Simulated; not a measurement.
BaTiO₃ (cubic perovskite), relaxed with HSE06 (plane waves, PAW): a = b = c = 3.977 Å, α = β = γ = 90.00°.

| Property | Result |
|---|---|
| gap (eV) | 3.26 |
| B₀ by P(V) fit (GPa) | 186 |

### Question
The same phase is relaxed and computed with PBE in the same code. What are the cell and these values now?

### Answer
a = b = c = 4.0195 Å, α = β = γ = 90.00°.

gap (eV): 1.79
B₀ by P(V) fit (GPa): 163

Not the usual ambient phase: BaTiO3, cubic perovskite. All cells were relaxed under the symmetry of their starts (and spin orders); stability against distortions was not tested throughout. Rows with no word on spin ran without spin polarisation. Spin–orbit coupling is left out wherever it is not named.

Potentials: the earlier of the program's two PAW sets. The files were generated under PBE; for other functionals the program regenerates the frozen cores, and for LDA and PBEsol the local potential too.

The program is a plane-wave DFT code.
